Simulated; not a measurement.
Unnamed-code input:

Unnamed-code input:
```yaml
crystal:
  lattice:
    - [0.0, 2.7656201275, 2.7656201275]
    - [2.7656201275, 0.0, 2.7656201275]
    - [2.7656201275, 2.7656201275, 0.0]
  atoms:
    - { symbol: Ba, position: [0.0, 0.0, 0.0] }
    - { symbol: O, position: [0.5, 0.5, 0.5] }
kpoints:
  mp_grid: { grid: [6, 6, 6] }
hamiltonian:
  xc: hse06
  pseudopotentials: { kind: paw }
magnetization: { noncollinear: true, spin_orbit: true }
scf:
  n_extra_bands: 12
  occupations: { method: gaussian, width: 0.02 }
output:
  eigenvalues: true
  eigenstates:
    e_range: [-9.0, 12.9]
    kpoints:
      - [0.5, 0.0, 0.5]  # VBM
      - [0.0, -0.5, -0.5]  # CBM
      - [0.0, 0.0, 0.0]  # GAMMA
      - [0.5, 0.0, 0.5]  # X
      - [0.5, 0.5, 0.5]  # L
      - [0.5, 0.25, 0.75]  # W
      - [0.375, 0.375, 0.75]  # K
      - [0.625, 0.25, 0.625]  # U
```

Output (shortened):

```
Pseudopotentials: kind: paw_fr
Pseudopotential: Ba, paw_fr, valence charge 10
Pseudopotential: O, paw_fr, valence charge 6
Functional definition: HSE06
non-collinear run that drives no moment, with spin-orbit …
Crystal: 2 atoms, lattice volume = 42.307 Å³
Basis set: ecut = 420 eV, 869 PW (Γ)
Bands: 28, of which v1, the nominal top of the filled ones, is band 16 counted from 1 (15 counted from 0)
Symmetry: 48 space group operations + 48 with time reversal
k-points: 16 of 216
Projection manifold: j_resolved (fully-relativistic pseudo-atomic orbitals)
PAW frozen core: Ba, regenerated for the run's functional, and the local potential with it
PAW frozen core: O, regenerated for the run's functional, and the local potential with it
Initial density: superposition of atomic densities (chi_scale 0.1, normalization cell, long waves kept (reshape's long-wave potential 0.00 eV rms))
Initial wavefunctions: pseudopotential atomic-orbital guess
Eigensolver: davidson
Functional: x = pbe(κ = 0.804, μ = 0.2195149727645171), c = pbe(β = 0.06672455060314922), warm-up for x = pbe(κ = 0.804, μ = 0.2195149727645171) + 0.25 (exact …
SCF iter   1: F=—  HF=-6524.758167 eV  |F-HF|=—  |Δ(HF+E_count)|=         —  Δρ=9.10e-2  dr2=3.09e0  dr2_m=0.00e0 (ungated)  ethr=1.00e-1  |M|=0.00e0 ∫|m|=0.00e0 μB  |m|>n=0.0e0 m-floor=0.0e0 τ_xc=0.0e0  β_m=0.30  ⟨swp⟩=7.2  Hψ=1902  notcnv=0
preconditioner: auto → none
SCF iter   2: F=—  HF=-6524.325215 eV  |F-HF|=—  |Δ(HF+E_count)|=   4.33e-1  Δρ=3.06e-2  dr2=5.77e-1  dr2_m=0.00e0 (ungated)  ethr=1.93e-2  |M|=0.00e0 ∫|m|=0.00e0 μB  |m|>n=0.0e0 m-floor=0.0e0 τ_xc=0.0e0  β_m=0.27  ⟨swp⟩=4.8  Hψ=1242  notcnv=0  defer=38
SCF iter   3: F=—  HF=-6524.258341 eV  |F-HF|=—  |Δ(HF+E_count)|=   6.69e-2  Δρ=1.53e-2  dr2=1.20e-1  dr2_m=0.00e0 (ungated)  ethr=3.60e-3  |M|=0.00e0 ∫|m|=0.00e0 μB  |m|>n=0.0e0 m-floor=0.0e0 τ_xc=0.0e0  β_m=0.60  ⟨swp⟩=4.8  Hψ=1162  notcnv=0  defer=38
SCF iter   4: F=—  HF=-6524.308451 eV  |F-HF|=—  |Δ(HF+E_count)|=   5.01e-2  Δρ=7.11e-3  dr2=2.48e-2  dr2_m=0.00e0 (ungated)  ethr=7.51e-4  |M|=0.00e0 ∫|m|=0.00e0 μB  |m|>n=0.0e0 m-floor=0.0e0 τ_xc=0.0e0  β_m=0.59  ⟨swp⟩=5.3  Hψ=1358  notcnv=0  defer=36
iter 5 solved again at ethr=5.83e-6 eV; its pass at ethr=1.55e-4 eV (dr2=9.33e-4 eV) is discarded
SCF iter   5: F=—  HF=-6524.304498 eV  |F-HF|=—  |Δ(HF+E_count)|=   3.95e-3  Δρ=1.29e-3  dr2=6.55e-4  dr2_m=0.00e0 (ungated)  ethr=5.83e-6  |M|=0.00e0 ∫|m|=0.00e0 μB  |m|>n=0.0e0 m-floor=0.0e0 τ_xc=0.0e0  β_m=0.79  ⟨swp⟩=5.8  Hψ=2600  notcnv=0  defer=22
SCF iter   6: F=-6524.304364 eV  HF=-6524.304515 eV  |F-HF|=1.51e-4  |Δ(HF+E_count)|=   1.70e-5  Δρ=5.79e-4  dr2=1.78e-4  dr2_m=0.00e0 (ungated)  ethr=4.09e-6  |M|=0.00e0 ∫|m|=0.00e0 μB  |m|>n=0.0e0 m-floor=0.0e0 τ_xc=0.0e0  ⟨swp⟩=3.6  Hψ=1124  notcnv=0  defer=16
SCF 1 stopped early in 6 iterations: F = -6524.304364 eV  dr2 = 1.78e-4
Crystal: 2 atoms, lattice volume = 42.307 Å³
Projection manifold: j_resolved (fully-relativistic pseudo-atomic orbitals)
Initial density: handed on by an earlier stage of this run
Initial wavefunctions: those handed on with the density
Functional: x = pbe(κ = 0.804, μ = 0.2195149727645171) + 0.25 (exact − pbe) at short range (hse, ω = 0.20786987370883472 Å⁻¹), c = pbe(β = 0.06672455060314922); HSE06 as pw.x's `hse` composes it (authors' and Libxc's form: `xc: wpbeh`)
Exchange kernel: α = 0.2500, screened, ω = 0.2079 Å⁻¹, Wigner–Seitz truncation, v(0) = 1046.5206 eV·Å³, q-mesh 6×6×6, nearest image of the exchange supercell L …
Frozen-core exchange: fock
SCF iter   1: F=—  HF=-6522.506060 eV  |F-HF|=—  |Δ(HF+E_count)|=         —  Δρ=8.97e-3  dr2=6.48e-2  dr2_m=0.00e0 (ungated)  ethr=1.11e-5  |M|=0.00e0 ∫|m|=0.00e0 μB  |m|>n=0.0e0 m-floor=0.0e0 τ_xc=0.0e0  β_m=0.30  ⟨swp⟩=11.1  Hψ=2640  notcnv=0
preconditioner: auto → none
SCF iter   2: F=—  HF=-6522.492318 eV  |F-HF|=—  |Δ(HF+E_count)|=   1.37e-2  Δρ=4.92e-3  dr2=2.05e-2  dr2_m=0.00e0 (ungated)  ethr=1.11e-5  |M|=0.00e0 ∫|m|=0.00e0 μB  |m|>n=0.0e0 m-floor=0.0e0 τ_xc=0.0e0  β_m=0.65  ⟨swp⟩=4.8  Hψ=1624  notcnv=0
SCF iter   3: F=—  HF=-6522.488106 eV  |F-HF|=—  |Δ(HF+E_count)|=   4.21e-3  Δρ=8.65e-4  dr2=8.06e-4  dr2_m=0.00e0 (ungated)  ethr=1.11e-5  |M|=0.00e0 ∫|m|=0.00e0 μB  |m|>n=0.0e0 m-floor=0.0e0 τ_xc=0.0e0  β_m=0.76  ⟨swp⟩=4.4  Hψ=1380  notcnv=0
SCF iter   4: F=—  HF=-6522.493364 eV  |F-HF|=—  |Δ(HF+E_count)|=   5.26e-3  Δρ=5.24e-4  dr2=1.47e-4  dr2_m=0.00e0 (ungated)  ethr=8.87e-7  |M|=0.00e0 ∫|m|=0.00e0 μB  |m|>n=0.0e0 m-floor=0.0e0 τ_xc=0.0e0  β_m=0.76  ⟨swp⟩=5.3  Hψ=1690  notcnv=0  defer=6
SCF iter   5: F=—  HF=-6522.493319 eV  |F-HF|=—  |Δ(HF+E_count)|=   4.49e-5  Δρ=9.56e-5  dr2=9.58e-6  dr2_m=0.00e0 (ungated)  ethr=8.13e-7  |M|=0.00e0 ∫|m|=0.00e0 μB  |m|>n=0.0e0 m-floor=0.0e0 τ_xc=0.0e0  β_m=0.83  ⟨swp⟩=2.6  Hψ=750  notcnv=0  defer=6
SCF iter   6: F=-6522.493359 eV  HF=-6522.493360 eV  |F-HF|=6.80e-7  |Δ(HF+E_count)|=   4.12e-5  Δρ=4.70e-5  dr2=1.43e-6  dr2_m=0.00e0 (ungated)  ethr=2.52e-8  |M|=0.00e0 ∫|m|=0.00e0 μB  |m|>n=0.0e0 m-floor=0.0e0 τ_xc=0.0e0  ⟨swp⟩=4.7  Hψ=1346  notcnv=0  defer=6
SCF 2 stopped early in 6 iterations: F = -6522.493359 eV  dr2 = 1.43e-6
hybrid outer 1: dexx = +5.689e-3 eV, tail = 1.27e-5 eV
Crystal: 2 atoms, lattice volume = 42.307 Å³
Projection manifold: j_resolved (fully-relativistic pseudo-atomic orbitals)
Exchange kernel: α = 0.2500, screened, ω = 0.2079 Å⁻¹, Wigner–Seitz truncation, v(0) = 1046.5206 eV·Å³, q-mesh 6×6×6, nearest image of the exchange supercell L …
Frozen-core exchange: fock
SCF iter   1: F=—  HF=-6522.493328 eV  |F-HF|=—  |Δ(HF+E_count)|=         —  Δρ=2.62e-5  dr2=1.53e-7  dr2_m=0.00e0 (ungated)  ethr=3.98e-7  |M|=0.00e0 ∫|m|=0.00e0 μB  |m|>n=0.0e0 m-floor=0.0e0 τ_xc=0.0e0  β_m=0.30  ⟨swp⟩=7.1  Hψ=1458  notcnv=0
preconditioner: auto → none
SCF iter   2: F=—  HF=-6522.493328 eV  |F-HF|=—  |Δ(HF+E_count)|=   1.68e-7  Δρ=1.48e-5  dr2=1.23e-7  dr2_m=0.00e0 (ungated)  ethr=7.13e-10  |M|=0.00e0 ∫|m|=0.00e0 μB  |m|>n=0.0e0 m-floor=0.0e0 τ_xc=0.0e0  β_m=0.65  ⟨swp⟩=4.8  Hψ=1220  notcnv=0
iter 3 solved again at ethr=8.74e-12 eV; its pass at ethr=5.21e-10 eV (dr2=1.40e-9 eV) is discarded
SCF iter   3: F=-6522.493328 eV  HF=-6522.493328 eV  |F-HF|=2.22e-9  |Δ(HF+E_count)|=   1.20e-8  Δρ=3.30e-6  dr2=3.70e-8  dr2_m=0.00e0 (ungated)  ethr=8.74e-12  |M|=0.00e0 ∫|m|=0.00e0 μB  |m|>n=0.0e0 m-floor=0.0e0 τ_xc=0.0e0  ⟨swp⟩=4.7  Hψ=2036  notcnv=0
SCF 3 converged in 3 iterations: F = -6522.493328 eV  dr2 = 3.70e-8
hybrid outer 2: dexx = +1.467e-7 eV, tail = 7.77e-8 eV, Δε = 1.65e-3 eV (about 1.70e-4 eV left of the loop's levels)
NSCF: frozen V_eff on 8 k-points
hybrid SCF converged: 2 outer / 9 inner (+6 warm-up), last move |dexx| = 1.47e-7 eV, tail = 7.77e-8 eV
Stability not checked (fock_operator)
Magnetization: |M| = 0.0000 μB,  M = (+0.0000, +0.0000, +0.0000) μB
Absolute magnetization: 0.0000 μB (∫|m|)
  site 0: m = (+0.0000, +0.0000, +0.0000) μB, |m| = 0.0000 μB  (R = 1.14 Å)
  site 1: m = (+0.0000, +0.0000, +0.0000) μB, |m| = 0.0000 μB  (R = 1.14 Å)
Free energy (F): -6522.493329 eV
Frozen-core exchange: fock
Harris-Foulkes:  -6522.493328 eV  (|F-HF|=2.22e-9)
Internal energy: -6522.493329 eV  (E = F + TS)
E sigma→0 (E₀):  -6522.493329 eV
Fermi energy:    9.369013 eV
--- Per-component energies (eV) ---
  E_band       = -38.324829
  E_kinetic    = 346.203900
  E_local      = -560.876832  (includes V_loc(G=0)·N_el)
  E_nonlocal   = 103.411859
  E_hartree    = 201.128241
  E_xc         = -196.150534
  E_vxc        = -186.179541  (∫ρ·V_xc dr)
  E_exx        = -38.289047  (= α·E_x^exact, valence–valence)
  E_paw        = -5395.895946  (= ΣΔE_a)
  E_vpaw       = -66.563657  (= ΣTr[D̂ρ^β])
  E_aug_tail   = 0.002355  (compensation charges beyond the density's cutoff)
  E_ewald      = -981.857991
  E_core_change = -0.169335  (= ΣΔE_core)
  E_smearing   =  0.000000  (= −TS)
  E_closure    =  0.000000  (closes the sum)
  Σ components = -6522.493329   (vs F -6522.493329, Δ=-9.09e-13)
  [band-id]    e_kinetic+e_local+e_nonlocal+2·e_hartree+e_vxc+2·e_exx+e_vpaw+e_augmentation_tail = -38.323526   (vs E_band -38.324829, Δ=1.30e-3)
--- Band table (eV; the first three rows and the last of 16) ---
  k-point 0: bands = ["-19.5897", "-19.5897", "-8.8373", "-8.8373", "-4.5417", "-4.5417", "-2.3566", "-2.3566", "-2.3566", "-2.3566", "7.0942", "7.0942", "7.2345", "7.2345", "7.2345", "7.2345", "12.6488", "12.6488", "13.8394", "13.8394", "13.8394", "13.8394", "13.9179", "13.9179", "16.2242", "16.2242", "16.2242", "16.2242"]
  k-point 1: bands = ["-19.5182", "-19.5182", "-9.0199", "-9.0199", "-4.5594", "-4.5594", "-2.4406", "-2.4406", "-2.3861", "-2.3861", "6.6810", "6.6810", "6.8507", "6.8507", "6.9093", "6.9093", "13.4660", "13.4660", "13.8535", "13.8535", "14.3338", "14.3338", "14.3907", "14.3907", "16.8986", "16.8986", "16.9252", "16.9252"]
  k-point 2: bands = ["-19.3693", "-19.3693", "-9.3882", "-9.3882", "-4.5950", "-4.5950", "-2.5974", "-2.5974", "-2.4430", "-2.4430", "5.9306", "5.9306", "6.3098", "6.3098", "6.3446", "6.3446", "13.6862", "13.6862", "15.5746", "15.5746", "15.6452", "15.6452", "15.9652", "15.9652", "18.3397", "18.3397", "18.4089", "18.4089"]
  k-point 15: bands = ["-19.2112", "-19.2112", "-9.1938", "-9.1938", "-5.3068", "-5.3068", "-3.6185", "-3.6185", "-2.8709", "-2.8709", "6.4981", "6.4981", "7.3697", "7.3697", "7.6176", "7.6176", "12.2886", "12.2886", "15.2575", "15.2575", "15.9616", "15.9616", "18.8876", "18.8876", "19.2622", "19.2622", "19.7171", "19.7171"]
  band table: 28 of 28 bands, residual norms ≤ 1.0e-3 eV
```

Cost: very roughly 6 core-minutes on shared cores.

The points marked VBM and CBM come from a semilocal run.

Space group Fm-3m (rock salt). The HSE06 relaxation kept the symmetry of its start.

Potentials: the later of the program's two PAW sets.

The unnamed code is a plane-wave DFT program.
